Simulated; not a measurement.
With DFT-PBEsol with PAW potentials, LiSiN in the hexagonal phase (P6_3mc; Li on 2b, Si on 2a, N on 2b) relaxes to a = 2.816 Å, c = 9.229 Å. Li has 3 nearest neighbours from 2.22 Å (trigonal pyramidal); Si has 3 nearest neighbours from 1.83 Å (trigonal pyramidal). Against the elements it lies at -711 meV/atom, with no fitted shifts.

The Kohn–Sham gap is 1.04 eV (indirect). The valence maximum lies at K and the conduction minimum at M (3 equivalent valleys). The hole mass is 0.19, 0.19, 0.46 mₑ (principal values).

The bulk modulus is 97.3 GPa. The relaxed-ion elastic constants in GPa are C11 = 329, C12 = 59.7, C13 = 8.7, C33 = 178, C44 = 33.7. The elastic constants imply a Debye temperature near 812 K. Perturbation theory gives ε∞ = 11.5 (xx = yy), 6.35 (zz). Born charges are Li +1.10, Si +1.87, N -2.97 e.

The start of the workflow was typed in or built on a structure type; neither database checked (COD, Materials Project) lists it. Its standing as an ambient phase is unchecked. The PBEsol relaxation kept the symmetry of its start; its stability against distortions is not shown here. The references are the lowest solids computed at this level, not always the standard phases (solids in place of the gases).

Potentials: the earlier of the program's two PAW sets. The files were generated under PBE; for other functionals the program regenerates the frozen cores, and for LDA and PBEsol the local potential too.
